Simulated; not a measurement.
# RaIn3 in the BiF3-type structure

Level of theory: DFT, PBEsol, scalar-relativistic, no spin polarisation; plane waves to 600 eV with PAW datasets, 8×8×8 k-mesh, Gaussian smearing of 0.05 eV. The datasets are the program's generated set soft_2.

```xyz
4
Lattice="0.0000 3.9510 3.9510 3.9510 0.0000 3.9510 3.9510 3.9510 0.0000" Properties=species:S:1:pos:R:3 pbc="T T T"
Ra    0.0000    0.0000    0.0000
In    3.9510    3.9510    3.9510
In    1.9755    1.9755    1.9755
In    5.9265    5.9265    5.9265
```

This is a trial structure made by placing the elements on a prototype's sites, so it needn't be the stable form.

Cell and atoms are those of this level's equilibrium.

The cell has space group Fm-3m (read at 0.01 Å). In it the stress is 0.02, 0.02, 0.02, 0.00, 0.00, 0.00 GPa and the largest force component 0.000 eV/Å. Each change below starts from this cell, without further relaxation. Stress is in GPa, positive in compression, in the order xx, yy, zz, yz, xz, xy; energies are counted from the cell above and are free energies with the smearing's entropy, which match forces and stress in a metal.

**Question.** One atom was moved along a Cartesian axis, and these forces appeared. Which atom, and about how far?
```
atom  Fx (eV/Å)     Fy     Fz
 Ra1      0.035  0.000  0.000
 In2     -0.128  0.000  0.000
 In3      0.046  0.000  0.000
 In4      0.046  0.000  0.000
```

**Answer.** Atom 2 (In) is moved by 0.08 Å along x; the energy changes by 5.1 meV per cell.

**Question.** What stress follows from an engineering strain of 2 % in xy, atoms carried along?

**Answer.** 0.04, 0.04, 0.04, 0.00, 0.00, -0.44 GPa; the energy changes by 3.3 meV per cell.
```tsv
atom	Fx (eV/Å)	Fy	Fz
Ra1	0.000	0.000	0.000
In2	0.000	0.000	0.000
In3	0.000	0.000	-0.081
In4	0.000	0.000	0.081
```
The change of the stress over the strain gives a clamped-atom stiffness of about 22 GPa for this component.
In a harmonic crystal the energy would rise by V(½Cε² − σ₀ε), with σ₀ the stress of the unstrained cell, = 3.4 meV, which matches.

Spin–orbit coupling, which matters for such heavy elements, is left out.

Run times: 3 timed runs behind this (PBEsol single point; inputs of 4 atoms) needed 11 to 19 s of wall time each, on 4 threads (processor not recorded). The program was a development build.
